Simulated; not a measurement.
Ni:
```
Ni
1.0
    0.00000     1.72832     1.72832
    1.72832     0.00000     1.72832
    1.72832     1.72832     0.00000
Ni
1
Direct
  0.00000   0.00000   0.00000
```

Relaxed with PBEsol. Special points in fractions of this cell's reciprocal vectors: Γ (0.000, 0.000, 0.000); X (0.500, 0.000, 0.500); U (0.625, 0.250, 0.625); K (0.375, 0.375, 0.750); W (0.500, 0.250, 0.750).

Q: List the band energies nearest the Fermi level at these points for non-magnetic Ni in DFT-PBEsol with PAW potentials.

A: In eV from the Fermi level; about four levels below and three above (degenerate sets whole), none deeper than 8.9 eV; … stands for higher levels left out; points with the same levels are listed once.

```
k                          below        above
-  -----------------------------  -----------
Γ  -2.03 -2.03 -2.03 -0.80 -0.80            …
X              -4.67 -4.04 -0.01  0.19 0.19 …
U        -3.56 -1.77 -0.64 -0.09            …
W        -3.69 -2.81 -2.81 -0.90       0.19 …
```

Space group Fm-3m (fcc (Cu type)). Symmetry was held in the PBEsol relaxation. These are the bands of the non-magnetic state. Real nickel is ferromagnetic, which splits the bands by spin.

Potentials: the later of the program's two PAW sets.
